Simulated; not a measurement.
Question: InPd (CsCl type, Pm-3m) is relaxed with DFT-r²SCAN with PAW potentials. What lattice parameters of the conventional cell result?

Answer: a = 3.267 Å.

Symmetry was held in the r²SCAN relaxation; of distortions, only those at the zone centre were tested. No spin polarisation was allowed.

Potentials: the later of the program's two PAW sets.
